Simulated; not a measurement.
Input:

Input:
```yaml
crystal:
  lattice:
    - [2.8530321116, 0.0, 0.0]
    - [-1.4265160558, 2.4707982864, 0.0]
    - [0.0, 0.0, 4.7282731227]
  atoms:
    - { symbol: Ag, position: [0.3333333333, 0.6666666667, 0.25] }
    - { symbol: Ag, position: [0.6666666667, 0.3333333333, 0.75] }
kpoints:
  mp_grid: { grid: [16, 16, 9] }
basis: { xc_grid: 2 }
hamiltonian:
  xc: pbesol
  pseudopotentials: { paw: { folder: ./paw }, kind: paw }
scf:
  occupations: { method: gaussian, width: 0.1 }
relax:
  f_tol: 0.002
  max_steps: 60
  cell: { stress_tol: 0.015 }
output: { eigenvalues: true }
```

Output (shortened):

```
Pseudopotential: Ag, paw, valence charge 19
Functional definition: PBEsol
Crystal: 2 atoms, lattice volume = 33.331 Å³
Basis set: ecut = 420 eV, 651 PW (Γ), exchange–correlation on 40×40×64 points (8 copies of the dense FFT grid, shifted against one another)
Bands: 23, of which v1, the nominal top of the filled ones, is band 19 counted from 1 (18 counted from 0)
Symmetry: 24 space group operations
Space group: P63/mmc (ITA 194), of the structure as read, at distance tolerance 3.2e-5 Å
k-points: 150 of 2304
SCF iter   1: F=—  HF=-15045.275558 eV  |F-HF|=—  |Δ(HF+E_count)|=         —  Δρ=8.40e-2  dr2=2.47e0  ethr=3.10e-3  ⟨swp⟩=4.3  Hψ=12754  notcnv=0
preconditioner: auto → Kerker (q_TF=auto, 2.789 Å⁻¹)
SCF iter   2: F=—  HF=-15044.676338 eV  |F-HF|=—  |Δ(HF+E_count)|=   5.99e-1  Δρ=2.77e-2  dr2=2.70e-1  ethr=3.10e-3  ⟨swp⟩=2.4  Hψ=6918  notcnv=0  defer=27
SCF iter   3: F=—  HF=-15044.600302 eV  |F-HF|=—  |Δ(HF+E_count)|=   7.60e-2  Δρ=1.09e-2  dr2=3.02e-2  ethr=7.10e-4  ⟨swp⟩=2.4  Hψ=5439  notcnv=0  defer=27
SCF iter   4: F=—  HF=-15044.596820 eV  |F-HF|=—  |Δ(HF+E_count)|=   3.48e-3  Δρ=2.43e-3  dr2=9.84e-4  ethr=7.94e-5  ⟨swp⟩=2.5  Hψ=5954  notcnv=0  defer=27
SCF iter   5: F=—  HF=-15044.596963 eV  |F-HF|=—  |Δ(HF+E_count)|=   1.43e-4  Δρ=3.68e-4  dr2=4.28e-5  ethr=2.59e-6  ⟨swp⟩=2.3  Hψ=6436  notcnv=0  defer=27
SCF iter   6: F=—  HF=-15044.596960 eV  |F-HF|=—  |Δ(HF+E_count)|=   2.76e-6  Δρ=6.63e-5  dr2=1.41e-6  ethr=1.13e-7  ⟨swp⟩=2.2  Hψ=5099  notcnv=0  defer=27
SCF iter   7: F=—  HF=-15044.596960 eV  |F-HF|=—  |Δ(HF+E_count)|=   1.60e-8  Δρ=1.85e-5  dr2=1.06e-7  ethr=2.63e-10  ⟨swp⟩=5.6  Hψ=14109  notcnv=0
SCF iter   8: F=-15044.596960 eV  HF=-15044.596960 eV  |F-HF|=9.26e-10  |Δ(HF+E_count)|=   1.19e-8  Δρ=3.12e-6  dr2=2.93e-9  ethr=2.63e-10  ⟨swp⟩=3.7  Hψ=10121  notcnv=0
SCF 1 converged in 8 iterations: F = -15044.596960 eV  dr2 = 2.93e-9
relax step   1: F+E_penalty+E_count = -15044.59695984 eV  Δ(F+E_penalty+E_count) = +0.000e0 eV  max|allowed force component| = 9.252e-18 eV/Å  Δτ_max = 0.0000 Å  P = +0.241 GPa  Ω = 33.331 Å³  (8 SCF iters, dr2 threshold 1.00e-7 eV, accepted)
Crystal: 2 atoms, lattice volume = 33.439 Å³
Basis set: ecut = 420 eV, 663 PW (Γ), exchange–correlation on 40×40×64 points (8 copies of the dense FFT grid, shifted against one another)
iter 1 solved again at ethr=1.18e-7 eV; its pass at ethr=3.10e-3 eV (dr2=4.50e-5 eV) is discarded
SCF iter   1: F=—  HF=-15044.598430 eV  |F-HF|=—  |Δ(HF+E_count)|=         —  Δρ=5.45e-4  dr2=6.18e-5  ethr=1.18e-7  ⟨swp⟩=2.2  Hψ=19618  notcnv=0
preconditioner: auto → Kerker (q_TF=auto, 2.787 Å⁻¹)
SCF iter   2: F=—  HF=-15044.598417 eV  |F-HF|=—  |Δ(HF+E_count)|=   1.31e-5  Δρ=2.89e-4  dr2=1.38e-5  ethr=1.18e-7  ⟨swp⟩=2.7  Hψ=5650  notcnv=0
SCF iter   3: F=—  HF=-15044.598416 eV  |F-HF|=—  |Δ(HF+E_count)|=   1.27e-6  Δρ=7.35e-5  dr2=1.08e-6  ethr=3.62e-8  ⟨swp⟩=2.0  Hψ=5777  notcnv=0
SCF iter   4: F=-15044.598416 eV  HF=-15044.598416 eV  |F-HF|=9.24e-9  |Δ(HF+E_count)|=   9.08e-8  Δρ=1.52e-5  dr2=5.89e-8  ethr=5.26e-10  ⟨swp⟩=4.6  Hψ=12721  notcnv=0
SCF 2 converged in 4 iterations: F = -15044.598416 eV  dr2 = 5.89e-8
relax step   2: F+E_penalty+E_count = -15044.59841615 eV  Δ(F+E_penalty+E_count) = -1.456e-3 eV  max|allowed force component| = 2.139e-17 eV/Å  Δτ_max = 0.0000 Å  P = -0.184 GPa  Ω = 33.439 Å³  energy of the carried Pulay correction = -5.291e-5 eV  (4 SCF …
Crystal: 2 atoms, lattice volume = 33.335 Å³
iter 1 solved again at ethr=1.15e-7 eV; its pass at ethr=3.10e-3 eV (dr2=4.36e-5 eV) is discarded
SCF iter   1: F=—  HF=-15044.598502 eV  |F-HF|=—  |Δ(HF+E_count)|=         —  Δρ=3.52e-4  dr2=4.27e-5  ethr=1.15e-7  ⟨swp⟩=2.0  Hψ=16260  notcnv=0
preconditioner: auto → Kerker (q_TF=auto, 2.789 Å⁻¹)
SCF iter   2: F=—  HF=-15044.598493 eV  |F-HF|=—  |Δ(HF+E_count)|=   8.67e-6  Δρ=1.47e-4  dr2=5.96e-6  ethr=1.12e-7  ⟨swp⟩=2.7  Hψ=5608  notcnv=0
SCF iter   3: F=—  HF=-15044.598492 eV  |F-HF|=—  |Δ(HF+E_count)|=   1.29e-6  Δρ=5.75e-5  dr2=7.38e-7  ethr=1.57e-8  ⟨swp⟩=1.9  Hψ=4342  notcnv=0
SCF iter   4: F=-15044.598492 eV  HF=-15044.598492 eV  |F-HF|=7.15e-9  |Δ(HF+E_count)|=   7.64e-9  Δρ=1.22e-5  dr2=2.66e-8  ethr=5.26e-10  ⟨swp⟩=4.1  Hψ=11316  notcnv=0
SCF 3 converged in 4 iterations: F = -15044.598492 eV  dr2 = 2.66e-8
relax step   3: F+E_penalty+E_count = -15044.59849182 eV  Δ(F+E_penalty+E_count) = -7.567e-5 eV  max|allowed force component| = 9.252e-18 eV/Å  Δτ_max = 0.0000 Å  P = +0.182 GPa  Ω = 33.335 Å³  energy of the carried Pulay correction = -8.335e-6 eV  (4 SCF …
Crystal: 2 atoms, lattice volume = 33.387 Å³
iter 1 solved again at ethr=1.94e-8 eV; its pass at ethr=3.10e-3 eV (dr2=7.38e-6 eV) is discarded
SCF iter   1: F=—  HF=-15044.598504 eV  |F-HF|=—  |Δ(HF+E_count)|=         —  Δρ=1.72e-4  dr2=1.05e-5  ethr=1.94e-8  ⟨swp⟩=2.0  Hψ=16253  notcnv=0
preconditioner: auto → Kerker (q_TF=auto, 2.788 Å⁻¹)
SCF iter   2: F=—  HF=-15044.598503 eV  |F-HF|=—  |Δ(HF+E_count)|=   1.55e-6  Δρ=6.66e-5  dr2=1.35e-6  ethr=1.94e-8  ⟨swp⟩=2.0  Hψ=4926  notcnv=0
SCF iter   3: F=—  HF=-15044.598502 eV  |F-HF|=—  |Δ(HF+E_count)|=   3.19e-7  Δρ=2.68e-5  dr2=1.60e-7  ethr=3.54e-9  ⟨swp⟩=2.2  Hψ=4723  notcnv=0
SCF iter   4: F=-15044.598502 eV  HF=-15044.598502 eV  |F-HF|=9.19e-10  |Δ(HF+E_count)|=   5.44e-9  Δρ=5.42e-6  dr2=4.94e-9  ethr=3.54e-10  ⟨swp⟩=3.6  Hψ=10282  notcnv=0
SCF 4 converged in 4 iterations: F = -15044.598502 eV  dr2 = 4.94e-9
relax step   4: F+E_penalty+E_count = -15044.59850238 eV  Δ(F+E_penalty+E_count) = -1.056e-5 eV  max|allowed force component| = 1.850e-17 eV/Å  Δτ_max = 0.0000 Å  P =  0.000 GPa  Ω = 33.387 Å³  energy of the carried Pulay correction = -3.063e-5 eV  (4 SCF …
Crystal: 2 atoms, lattice volume = 33.387 Å³
iter 1 solved again at ethr=2.42e-10 eV; its pass at ethr=3.10e-3 eV (dr2=9.19e-8 eV) is discarded
SCF iter   1: F=—  HF=-15044.598527 eV  |F-HF|=—  |Δ(HF+E_count)|=         —  Δρ=3.14e-5  dr2=2.45e-8  ethr=2.42e-10  ⟨swp⟩=4.0  Hψ=24864  notcnv=0
preconditioner: auto → Kerker (q_TF=auto, 2.788 Å⁻¹)
SCF iter   2: F=—  HF=-15044.598529 eV  |F-HF|=—  |Δ(HF+E_count)|=   1.31e-6  Δρ=1.61e-5  dr2=5.98e-9  ethr=6.46e-11  ⟨swp⟩=2.4  Hψ=5561  notcnv=0
SCF iter   3: F=—  HF=-15044.598529 eV  |F-HF|=—  |Δ(HF+E_count)|=   5.12e-8  Δρ=1.86e-6  dr2=2.58e-10  ethr=1.57e-11  ⟨swp⟩=2.2  Hψ=5185  notcnv=0
SCF iter   4: F=—  HF=-15044.598529 eV  |F-HF|=—  |Δ(HF+E_count)|=  4.75e-10  Δρ=4.32e-7  dr2=3.27e-11  ethr=1.00e-12  ⟨swp⟩=2.0  Hψ=5850  notcnv=0
SCF iter   5: F=-15044.598529 eV  HF=-15044.598529 eV  |F-HF|=0.00e0  |Δ(HF+E_count)|=  2.00e-11  Δρ=7.26e-8  dr2=1.14e-12  ethr=1.00e-12  ⟨swp⟩=3.9  Hψ=13919  notcnv=0
SCF 5 converged in 5 iterations: F = -15044.598529 eV  dr2 = 1.14e-12
relax step   5: F+E_penalty+E_count = -15044.59852873 eV  Δ(F+E_penalty+E_count) = -2.636e-5 eV  max|allowed force component| = 1.850e-17 eV/Å  Δτ_max = 0.0000 Å  P = -0.001 GPa  Ω = 33.387 Å³  stress off target by 1.39e-3 GPa  SCF on the basis re-selected at …
basis re-selected at this cell: Δ(F+E_penalty+E_count) = -2.636e-5 eV, ΔP = -0.001 GPa vs the last step
the relaxation is at rest under the 24 symmetry operations that the run kept from its start: a minimum is not shown …
SCF converged after 5 iterations
Stability not checked: this state was not tested for a lower state beside it, because too few of the mixer's solves of this state at the end of the SCF gave a …
Free energy (F): -15044.598529 eV
Harris-Foulkes:  -15044.598529 eV  (|F-HF|=0.00e0)
Internal energy: -15044.595443 eV  (E = F + TS)
E sigma→0 (E₀):  -15044.596986 eV
Entropy (-TS):   -0.003086 eV (-1.543 meV/atom)
Fermi energy:    17.538793 eV
--- Per-component energies (eV) ---
  E_band       = -461.575270
  E_kinetic    = 935.318923
  E_local      = -4102.235206  (includes V_loc(G=0)·N_el)
  E_nonlocal   = 69.043509
  E_hartree    = 2018.717925
  E_xc         = -316.347313
  E_vxc        = -402.088247  (∫ρ·V_xc dr)
  E_paw        = -7775.291795  (= ΣΔE_a)
  E_vpaw       = -999.050850  (= ΣTr[D̂ρ^β])
  E_aug_tail   = 0.000699  (compensation charges beyond the density's cutoff)
  E_ewald      = -5874.447665
  E_core_change = 0.645480  (= ΣΔE_core)
  E_smearing   = -0.003086  (= −TS)
  E_closure    = 0.000000  (closes the sum)
  Σ components = -15044.598529   (vs F -15044.598529, Δ=0.00e0)
  [band-id]    e_kinetic+e_local+e_nonlocal+2·e_hartree+e_vxc+e_vpaw+e_augmentation_tail = -461.575321   (vs E_band -461.575270, Δ=-5.14e-5)
--- Forces (eV/Å), atoms counted from 1 ---
  atom   1  Ag     0.00000000     0.00000000     0.00000000
  atom   2  Ag     0.00000000     0.00000000     0.00000000
  max |Σ_I F_I| component: 0.00e0 eV/Å
--- Stress (GPa, compression-positive) ---
       -0.001386       0.000000       0.000000
        0.000000      -0.001386       0.000000
        0.000000       0.000000       0.000911
  P = ⅓ Tr σ = -0.0006 GPa (-0.006 kbar)
--- Band table (eV; the first three rows and the last of 150) ---
  k-point 0: bands = ["-74.3717", "-74.3525", "-37.9494", "-37.7950", "-37.7950", "-37.7701", "-37.7680", "-37.7680", "9.5299", "11.0107", "12.6984", "12.7985", "12.7985", "13.0508", "13.0508", "13.4205", "13.4205", "14.4860", "14.4860", "17.0031", "21.2282", …
  k-point 1: bands = ["-74.3711", "-74.3531", "-37.9440", "-37.7942", "-37.7942", "-37.7756", "-37.7688", "-37.7688", "9.6287", "11.0309", "12.6768", "12.7698", "12.7698", "13.0232", "13.0232", "13.4906", "13.4906", "14.4764", "14.4764", "16.4074", "21.9870", …
  k-point 2: bands = ["-74.3695", "-74.3548", "-37.9286", "-37.7919", "-37.7919", "-37.7913", "-37.7712", "-37.7712", "9.9144", "11.0817", "12.6260", "12.7207", "12.7207", "12.9508", "12.9508", "13.6584", "13.6584", "14.4405", "14.4405", "15.2544", "23.6307", …
  k-point 149: bands = ["-74.3479", "-74.3477", "-37.9145", "-37.9138", "-37.8791", "-37.8707", "-37.8078", "-37.8060", "11.8116", "11.8259", "12.2173", "12.3410", "12.8234", "12.8885", "13.4437", "13.5473", "14.5095", "14.5600", "20.9374", "21.4240", …
--- Relaxed structure (4 steps of the walk, 4 accepted, 1 SCFs on fresh bases) ---
  F+E_penalty+E_count = -15044.59852873 eV   max|allowed force component| = 1.850e-17 eV/Å   (the final SCF, on the basis selected at the relaxed cell)
  cell:  # Å, volume = 33.3867 Å³
    - [2.8683813819157566, 0.0, 0.0]
    - [-1.4341906909578783, 2.4840911444813596, 0.0]
    - [0.0, 0.0, 4.685639325808131]
  atoms:
    - { symbol: Ag, position: [0.33333333333333326, 0.6666666666666665, 0.25] }
    - { symbol: Ag, position: [0.6666666666666666, 0.33333333333333326, 0.7500000000000001] }
```

Cost: very roughly 14 core-seconds on shared cores.

Space group P6_3/mmc (hcp (Mg type)). The workflow started from a Materials Project entry (that database holds measured and hypothetical structures alike); the Crystallography Open Database files this formula in space group No. 194, but the cells were not matched. It is not the phase usual at ambient conditions (space group No. 225). Symmetry was held in the PBEsol relaxation; whether a distortion lowers the energy is not shown. No spin polarisation was allowed. Spin–orbit coupling is left out wherever it is not named.

Potentials: the earlier of the program's two PAW sets. The files were generated under PBE; for other functionals the program regenerates the frozen cores, and for LDA and PBEsol the local potential too.

The program is a plane-wave DFT code.
